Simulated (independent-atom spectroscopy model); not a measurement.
**Angle-resolved photoemission from 20 nm V on MgO**

Model calculation of the angle-resolved photoelectron peak ratio of a uniform film on a substrate, with effective attenuation lengths from TPP-2M inelastic mean free paths (nominal band gaps) corrected for elastic scattering by the single-scattering albedo, Dirac-Hartree-Slater cross sections, magic-angle geometry in the dipole approximation. Angles are from the surface normal. Film V (5.6 g/cm³) on MgO (3.58 g/cm³), photon energy 9251.7 eV, peaks V 1s (film) and Mg 1s (substrate).

Attenuation lengths: 5.08 nm for the film peak in the film, 9.79 nm for the substrate peak in the film and 12.8 nm in the substrate.

The ratio is R = R∞·[1 − exp(−d/(L_f cos θ))]/exp(−d/(L_s cos θ)), with L_f and L_s the first two lengths and R∞ = 5.739 the ratio of the bulk signals, which holds the third.

```
emission angle (°)  film/substrate ratio
                 0                  43.4
                10                  44.8
                20                  49.7
                30                  60.1
                40                  82.1
                45                   103
                50                   137
                55                   202
```
